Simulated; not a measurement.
# Energy landscape near a HgPb3 structure

Level of theory: DFT PBEsol, scalar-relativistic, plane waves, PAW.

Plane waves to 420 eV, a k mesh through Γ of 10×10×6 on the computed 4-atom cell and Gaussian smearing (0.10 eV); no spin polarisation.

Reference cell:

```yaml
crystal:
  lattice:
    - [3.93987, 0.00000, 0.00000]
    - [0.00000, 3.93987, 0.00000]
    - [0.00000, 0.00000, 7.60846]
  atoms:
    - { symbol: Hg, position: [0.00000, 0.00000, 0.00000] }
    - { symbol: Pb, position: [0.50000, 0.50000, 0.23654] }
    - { symbol: Pb, position: [0.50000, 0.50000, 0.76346] }
    - { symbol: Pb, position: [0.00000, 0.00000, 0.50000] }
```

Each variant moves atoms of this cell by the vectors given, if any (Å), and then applies a symmetric strain (tensor components, Cartesian axes). The reference cell isn't relaxed at this level. Energies are per atom at zero smearing, counted from the lowest variant. Pressure is positive in compression.

1. strain (xx yy zz yz xz xy, %) 1.82 1.82 3.32 0.00 0.00 0.00; moves: Pb2 (0.000, 0.000, -0.085); Pb3 (0.000, 0.000, 0.085)
2. strain (xx yy zz yz xz xy, %) -3.44 -1.13 -4.82 0.00 -0.24 0.00; moves: Hg1 (0.043, 0.000, 0.081); Pb2 (0.060, 0.000, -0.144); Pb3 (-0.032, 0.000, 0.188); Pb4 (-0.070, 0.000, -0.125)
3. strain (xx yy zz yz xz xy, %) 2.54 -5.71 4.03 0.00 5.80 0.00; moves: Hg1 (-0.034, 0.000, 0.005); Pb2 (0.022, 0.000, 0.024); Pb3 (0.026, 0.000, -0.023); Pb4 (-0.014, 0.000, -0.006)
4. strain (xx yy zz yz xz xy, %) 4.42 4.42 1.43 0.00 0.00 0.00; moves: Pb2 (0.000, 0.000, -0.042); Pb3 (0.000, 0.000, 0.042)

```tsv
variant	ΔE (meV/atom)	P (GPa)	largest force (eV/Å)	gap on mesh (eV)	space group
1	28.2	-4.13	0.10	0	P4/mmm
2	21.9	3.57	0.82	0	Pm
3	0.0	-1.56	0.31	0	Pm
4	?	?	?	?	?
```

Problem. Give the withheld rows.

Solution.
```
variant  ΔE (meV/atom) P (GPa) largest force (eV/Å) gap on mesh (eV) space group
      4           58.0    -4.92                  0.01                 0       P4/mmm
```

Spin-orbit coupling is left out, which matters for the bands of heavy elements.

Time and hardware: 4 timed runs behind this (PBEsol single point; inputs of 4 atoms) needed 14 to 52 s of wall time each, on one thread (processor not recorded). The program was a development build.
